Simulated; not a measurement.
A starting guess for Os:

```xyz
2
Lattice="2.7400 0.0000 0.0000 -1.3700 2.3729 0.0000 0.0000 0.0000 4.3265" Properties=species:S:1:pos:R:3 pbc="T T T"
Os     0.0000     1.5819     3.2448
Os     1.3700     0.7910     1.0816
```

Q: What pressure does plane-wave PAW PBE find here?

A: 6.2 GPa.

Q: Cell and atoms are relaxed under the start's symmetry. What changes?

A: The volume grows by 1.5 % and the energy changes by -4 meV/atom; space group P6_3/mmc. Structure at the end of this first relaxation, on a 14×14×8 k-mesh:
```xyz
2
Lattice="2.7554 0.0000 0.0000 -1.3777 2.3862 0.0000 0.0000 0.0000 4.3437" Properties=species:S:1:pos:R:3 pbc="T T T"
Os     0.0000     1.5908     3.2578
Os     1.3777     0.7954     1.0859
```

Symmetry was held in the PBE relaxation. No spin polarisation was allowed. Spin–orbit coupling is left out wherever it is not named.

Potentials: the earlier of the program's two PAW sets.
